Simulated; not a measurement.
Is this Al2Ni3 stable against decomposition?

Method: DFT PBE, scalar-relativistic, plane waves, PAW. Settings: cutoff 420 eV, Γ-centred meshes spaced at most about 0.3 Å⁻¹, and about 0.25 Å⁻¹ or finer for metals (2π included), Gaussian smearing. No spin polarisation.

The zero of energy is the elements' standard structures at the same level; no fitted shifts are applied.

Temperature and zero-point effects are left out.

The competitors are the elements and 7 reference phases of this chemical system (from databases or known types: Al3Ni, Al3Ni2, Al3Ni5, Al4Ni3, AlNi, AlNi2, AlNi3), relaxed at the same level; other known phases may be missing.

The candidate was reached from: random cell.

```
Al Ni
1.0
     0.00000    3.75239    4.69803
     1.88121    0.00000    4.69803
     1.88121    3.75239    0.00000
Al Ni
2 3
Cartesian
  1.8812 3.7524 3.4182
  1.8812 3.7524 5.9778
  1.8812 1.1974 4.6980
  1.8812 6.3074 4.6980
  2.8218 5.6286 7.0471
```

The lowest competing mixture at this composition:

| phase | space group | source | share of atoms | ΔE_f (eV/atom) |
| --- | --- | --- | --- | --- |
| Al3Ni5 | Cmmm (No. 65) | Materials Project | 0.8000 | -0.562 |
| AlNi | P4/mmm (No. 123) | Materials Project | 0.2000 | -0.653 |

Question: What are the hull's energy here, the candidate's formation energy and its margin?

Answer: The hull lies at -0.580 eV/atom, the weighted sum of the last column. The candidate has -0.182 eV/atom, which is 0.40 eV/atom above it. The candidate matches no cell in the subsets of the Crystallography Open Database and the Materials Project at hand. A phase this far over the hull is unlikely to be made.
